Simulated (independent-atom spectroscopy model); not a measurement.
## Angle-resolved photoemission from 1.6 nm CoSi₂ on GaN

Model calculation of the angle-resolved photoelectron peak ratio of a uniform film on a substrate, with effective attenuation lengths from TPP-2M inelastic mean free paths (nominal band gaps) corrected for elastic scattering by the single-scattering albedo, Dirac-Hartree-Slater cross sections, magic-angle geometry in the dipole approximation. Angles are from the surface normal. Film CoSi₂ (4.59 g/cm³) on GaN (6.15 g/cm³), photon energy 1253.6 eV, peaks Co 2p3/2 (film) and Ga 3p3/2 (substrate).

Attenuation lengths: 0.904 nm for the film peak in the film, 1.89 nm for the substrate peak in the film and 1.76 nm in the substrate.

The ratio is R = R∞·[1 − exp(−d/(L_f cos θ))]/exp(−d/(L_s cos θ)), with L_f and L_s the first two lengths and R∞ = 1.715 the ratio of the bulk signals, which holds the third.

```
emission angle (°)  film/substrate ratio
                 0                  3.31
                10                  3.37
                20                  3.57
                30                  3.96
                40                  4.65
                45                  5.20
                50                  5.97
                55                  7.13
```
